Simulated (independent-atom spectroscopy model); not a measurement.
**Angle-resolved photoemission from 17 nm Ti on SiO₂**

Calculated: angle-resolved photoelectron peak ratio of a uniform film on a substrate, with effective attenuation lengths from TPP-2M inelastic mean free paths (nominal band gaps) corrected for elastic scattering by the single-scattering albedo, Dirac-Hartree-Slater cross sections, magic-angle geometry in the dipole approximation. Angles are from the surface normal. Film Ti (4.44 g/cm³) on SiO₂ (2.2 g/cm³), photon energy 9251.7 eV, peaks Ti 1s (film) and Si 1s (substrate).

Attenuation lengths: 6.41 nm for the film peak in the film, 10.4 nm for the substrate peak in the film and 15.2 nm in the substrate.

The ratio is R = R∞·[1 − exp(−d/(L_f cos θ))]/exp(−d/(L_s cos θ)), with L_f and L_s the first two lengths and R∞ = 5.755 the ratio of the bulk signals, which holds the third.

```csv
emission angle (°),film/substrate ratio
0,27.4
10,28.2
20,30.8
30,36.2
40,47.0
45,56.6
50,71.9
55,98.3
```
